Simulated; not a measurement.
Problem. Monolayer Bi (P-42_1m in the vacuum cell, 6 atoms; a hypothetical pentagonal layer of the penta-graphene type, two Bi with 4 neighbours and four with 3) is relaxed with DFT-PBE with PAW potentials. What in-plane lattice and thickness result?

Solution. a = 6.642 Å; 3.69 Å between the outermost nuclei.

Electronic character: metallic. Work function: 3.70 eV. Gap with spin–orbit coupling: none.

The layer was typed in or built on a layer type; whether it exists free-standing was not checked. The PBE relaxation kept the symmetry of its start; its stability against distortions is not shown here. Spin–orbit coupling is left out wherever it is not named.

Potentials: the later of the program's two PAW sets.
